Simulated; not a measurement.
**Polymorphs and borrowed structures of CaY₂Te₄**

CaY₂Te₄ was placed in 7 structures, taken from a database of computed structures, borrowed from other compounds or built from prototypes, and relaxed with PBEsol and then r2SCAN+rVV10 in a PAW code, symmetry kept. Energies are static, from a final single point; gaps are the least over its mesh and special points. Computed values for non-magnetic cells; some structures come from databases, others from prototypes and may be hypothetical.

```json
{"start": "GeSb2Te4 type (No. 160)", "ends in": "R3m", "volume (Å³/atom)": "33.71", "energy, r2SCAN+rVV10 (meV/atom)": "240", "gap, r2SCAN+rVV10 (eV)": "metal", "shaken (PBEsol)": "returns (7 atoms)"}
{"start": "SrAl2Te4 type (No. 97)", "ends in": "I422", "volume (Å³/atom)": "34.65", "energy, r2SCAN+rVV10 (meV/atom)": "351", "gap, r2SCAN+rVV10 (eV)": "0.83", "shaken (PBEsol)": "falls 249 meV"}
{"start": "ZnIn2Se4 type (No. 121)", "ends in": "I-42m", "volume (Å³/atom)": "43.22", "energy, r2SCAN+rVV10 (meV/atom)": "379", "gap, r2SCAN+rVV10 (eV)": "2.32", "shaken (PBEsol)": "falls 362 meV"}
{"start": "MgIn2Se4 type (No. 166)", "ends in": "R-3m", "volume (Å³/atom)": "39.78", "energy, r2SCAN+rVV10 (meV/atom)": "281", "gap, r2SCAN+rVV10 (eV)": "1.17", "shaken (PBEsol)": "returns (7 atoms)"}
{"start": "CdGa2S4 type (No. 82)", "ends in": "I-4", "volume (Å³/atom)": "35.97", "energy, r2SCAN+rVV10 (meV/atom)": "324", "gap, r2SCAN+rVV10 (eV)": "1.72", "shaken (PBEsol)": "falls 242 meV"}
{"start": "SrAs2S4 type (No. 1)", "ends in": "I-4m2", "volume (Å³/atom)": "33.71", "energy, r2SCAN+rVV10 (meV/atom)": "58", "gap, r2SCAN+rVV10 (eV)": "0.50", "shaken (PBEsol)": "returns (7 atoms)"}
{"start": "database cell P2/m (7 atoms)", "ends in": "P2/m", "volume (Å³/atom)": "34.18", "energy, r2SCAN+rVV10 (meV/atom)": "0", "gap, r2SCAN+rVV10 (eV)": "0.88", "shaken (PBEsol)": "returns (7 atoms)"}
```
Energies count from the lowest cell; the last column tells what a randomly displaced small cell does when relaxed without symmetry, which tests only the distortions that fit it.

Of the symmetric cells the lowest is the one started from database cell P2/m (7 atoms), which ends in P2/m (No. 10), 58 meV an atom below the next (SrAs2S4 type (No. 1)). With PBEsol some shaken cells land within 15 meV an atom of the lowest symmetric one. Other structures, not tried here, could lie lower.

The cells shaken are PBEsol's, whose volumes can differ from those tabled by ten per cent. The falls are PBEsol's, in meV an atom on the shaken cell's own mesh; a cell that falls isn't a minimum, and its place in the table may change once it distorts.

The cells in order of energy (the first three):
- database cell P2/m (7 atoms): P2/m, 34.18 Å³ an atom. Ca has 6 Te at 3.11–3.16 Å; Y has 6 Te at 3.03–3.09 Å; Y has 6 Te at 3.09–3.11 Å; Te has 3 Y at 3.09–3.11 Å and 2 Ca at 3.16 Å; Te has 3 Y at 3.03–3.09 Å and 1 Ca at 3.11 Å.
- SrAs2S4 type (No. 1): I-4m2, 33.71 Å³ an atom. Around Ca lie 6 Te at 3.10–3.15 Å; around Y lie 6 Te at 3.07–3.10 Å; around Y lie 6 Te at 3.01–3.10 Å; around Te lie 3 Y at 3.07–3.10 Å and 2 Ca at 3.10 Å; around Te lie 3 Y at 3.01–3.10 Å and 1 Ca at 3.15 Å.
- GeSb2Te4 type (No. 160): R3m, 33.71 Å³ an atom. Ca has 6 Te at 2.98–3.41 Å; Y has 6 Te at 2.96–3.25 Å; Y has 6 Te at 3.06–3.13 Å; Te has 3 Ca at 2.98 Å; Te has 3 Y at 2.96 Å; Te has 6 Y at 3.13–3.25 Å; Te has 3 Y at 3.06 Å and 3 Ca at 3.41 Å.

The lowest symmetric cell:
```yaml
crystal:
  lattice:
    - [7.50002, 0.00000, -0.00341]
    - [0.00000, 4.38545, 0.00000]
    - [-2.37364, 0.00000, 7.27519]
  atoms:
    - { symbol: Ca, position: [0.50000, 0.00000, 0.50000] }
    - { symbol: Y, position: [0.00000, 0.00000, 0.00000] }
    - { symbol: Y, position: [0.50000, 0.50000, 0.00000] }
    - { symbol: Te, position: [0.75990, 0.50000, 0.75260] }
    - { symbol: Te, position: [0.25273, 0.00000, 0.75919] }
    - { symbol: Te, position: [0.24010, 0.50000, 0.24740] }
    - { symbol: Te, position: [0.74727, 0.00000, 0.24081] }
```

Spin-orbit coupling is left out, which matters wherever the heavy atoms make up the band edges.

Wall times with 7 atoms in the input: r2SCAN+rVV10 single point (7 runs), 35 to 96 s each; PBEsol relaxation (14 runs), 36 s to 6.4 min each; r2SCAN+rVV10 relaxation (7 runs), 76 s to 5 min each. They ran on 4 threads of Arm Neoverse V1 or Arm Neoverse V2. Launch command: `dft run input.yaml --threads 4 --pin off --max-ram 4608MiB --backend cpu --events-out ev --progress --plain --runs-dir out`. Each time covers all that its run computed. The hosts were shared with other jobs. The program was a development build.
